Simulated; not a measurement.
YSi$_{2}$Pt$_{2}$ in space group I4/mmm (No. 139; Y on 2a, Si on 4e, Pt on 4d) at seven volumes, DFT-LDA with PAW potentials, shape and atoms relaxed at each. One row is withheld.

| V (Å³/atom) | P (GPa) |
|---|---|
| 14.961 | 17.80 |
| 15.454 | 10.34 |
| 15.947 | 5.20 |
| 16.440 | 0.00 |
| 16.933 | -4.32 |
| 17.427 | ? |
| 17.920 | -11.02 |

Fit the shown pressures and predict the withheld one.

P = (3/2)B₀(x^(7/2) − x^(5/2))[1 + (3/4)(B′ − 4)(x − 1)] with x = (V₀/V)^(2/3). Least squares on the six rows gives V₀ = 16.435 Å³/atom, B₀ = 153 GPa, B′ = 4.32. At V = 17.427, x = 0.9617 and P = -7.90 GPa. The run itself gave -7.88 GPa. The fit is much looser under compression: between 15.947 and 15.454 Å³/atom the c axis lengthens as the volume shrinks, and the pressure rises less than a smooth curve would have it. B₀ and B′ are therefore averages over this change of shape, and B′ above all shouldn't be taken as a property of the uncompressed crystal.

The workflow started from an entry of the Crystallography Open Database (COD). Whether it is the stable phase at ambient conditions was not checked. The LDA relaxation kept the symmetry of its start; of distortions, only those at the zone centre were tested. No spin polarisation was allowed. Scalar-relativistic: spin–orbit coupling is off unless named, which matters more the heavier the elements.

Potentials: the later of the program's two PAW sets.
